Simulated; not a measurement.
W₃N (Fm-3m) was relaxed and computed twice (plane waves, PAW), once with PBE and once with PBEsol.

```
                                                                                             run 1                                    run 2
--------------------  ----------------------------------------------------------------------------  ---------------------------------------
cell                  a = 6.0690 Å, b = 6.0690 Å, c = 6.0690 Å, α = 90.00°, β = 90.00°, γ = 90.00°  a = b = c = 6.137 Å, α = β = γ = 90.00°
ΔH_f (eV/atom)                                                                                1.37                                     1.42
B₀ by P(V) fit (GPa)                                                                           261                                      242
```

Q: Which run used which functional?

A: Run 1 is PBEsol, run 2 is PBE.

Constructed cells (a structure type filled with these elements, in neither database checked): W3N, Fm-3m (N on 4a, W on 4b, W on 8c). With both functionals its formation energy is positive, so it is unstable against the elements. All cells were relaxed under the symmetry of their starts (and spin orders); stability against distortions was not tested throughout. Named crystals with no word on spin ran without spin polarisation. Scalar-relativistic: spin–orbit coupling is off unless named, which matters more the heavier the elements.

Potentials: the earlier of the program's two PAW sets. The files were generated under PBE; for other functionals the program regenerates the frozen cores, and for LDA and PBEsol the local potential too.

The program is a plane-wave DFT code.

Formation energies count from the lowest solids of the elements computed at the same level, not from gases.
